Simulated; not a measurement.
CsBr (CsCl type, Pm-3m) at seven volumes, the unnamed program at the r²SCAN level (PAW), scaled uniformly. One row is withheld.

```csv
V (Å³/atom),P (GPa),gap on the k-mesh (eV)
36.777,1.86,5.31
37.990,1.12,5.36
39.202,?,?
40.415,0.00,5.19
41.627,-0.42,5.08
42.840,-0.77,4.96
44.052,-1.06,4.85
```

Question: Fit the shown pressures and predict the withheld one.

Answer: P = (3/2)B₀(x^(7/2) − x^(5/2))[1 + (3/4)(B′ − 4)(x − 1)] with x = (V₀/V)^(2/3). Least squares on the six rows gives V₀ = 40.416 Å³/atom, B₀ = 15.4 GPa, B′ = 5.22. At V = 39.202, x = 1.0205 and P = 0.51 GPa. The run itself gave 0.51 GPa.

Question: Do the same for the gap.

Answer: A parabola in y = ln(V/V₀) gives E_g = 5.19 + (-2.9)y + (-15)y² eV; at y = -0.0305 that is 5.27 eV. The run gave 5.32 eV, so one smooth curve does not hold; the edges may move to other bands or points.

The cell was relaxed with r²SCAN under the symmetry of its start. Scalar-relativistic: spin–orbit coupling is off unless named, which matters more the heavier the elements.

Potentials: the later of the program's two PAW sets.
